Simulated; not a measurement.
Consider the following.

TaS$_{2}$ (space group R3m)

```xyz
3
Lattice="1.6502 0.9528 5.9582 -1.6502 0.9528 5.9582 0.0000 -1.9055 5.9582" Properties=species:S:1:pos:R:3 pbc="T T T"
Ta     0.0000     0.0000     2.9790
S      0.0000     0.0000    10.5072
S      0.0000     0.0000     7.3733
```

E(V) scan at fixed shape, V₀ the volume above. The atoms relax within the cell's symmetry.

Level of theory: PBE-D3(BJ) (plane waves to 420 eV, PAW, scalar-relativistic). k mesh 16×16×16 (Γ-centred), Fermi-Dirac smearing 0.05 eV. E stands for the smeared free energy. Compression counts positive. With the shape held, the modulus is that of even scaling; a crystal free to change shape is softer. Spin-orbit coupling is left out, though Ta is heavy. TaS2 is run without spin polarisation. TaS2 was relaxed with its symmetry unable to fall. This structure of TaS2 comes from the Materials Project and wasn't matched to a measured cell, so whether it has been observed is unchecked; the measured ambient cells at hand have space group No. 164 or 166 or 194. The zero of ΔE is the relaxed starting cell.

The scan covers V/V₀ from 0.940 to 1.060 in 9 points.

What is ΔE at V/V₀ = 0.940?

16 meV/atom.

What is ΔE at V/V₀ = 1.060?

13 meV/atom.

What pressure does the cell carry at V/V₀ = 0.940?

4.8 GPa.

(A scan under strain: stresses follow from slopes of the energy per volume, elastic moduli from its curvatures.)
